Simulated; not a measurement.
ReS₂ in space group R3m (No. 160; Re on 3a, S on 3a, S on 3a), the unnamed program at the LDA level (PAW), all energies at zero smearing, with the estimated change up to a 700 eV cutoff added, with one set of potentials and settings (totals compare only within such a set). Cell of 3 atoms (1 Re, 2 S): -12348.700 eV.

```csv
element,reference phase,E (eV/atom)
Re,"P6_3/mmc, 4 atoms in the cell",-10608.5832
S,"Fddd, 32 atoms in the cell",-869.4936
```

Formation energy per atom, worked out: (-12348.700 − 1×(-10608.5832) − 2×(-869.4936))/3 = -0.377 eV/atom (-36 kJ per mol of atoms), at 0 K, without zero-point energy or fitted corrections.

The cell is a constructed one: a structure type filled with these elements; neither database checked (COD, Materials Project) lists it. Its standing as an ambient phase is unchecked. Symmetry was held in the LDA relaxation; its stability against distortions is not shown here. No spin polarisation was allowed. A crystal of weakly bound layers computed without a dispersion correction: the cell and the soft elastic constants depend strongly on that. The references are the lowest solids computed at this level, not always the standard phases. Spin–orbit coupling is left out wherever it is not named.

Potentials: the earlier of the program's two PAW sets. The files were generated under PBE; for other functionals the program regenerates the frozen cores, and for LDA and PBEsol the local potential too.
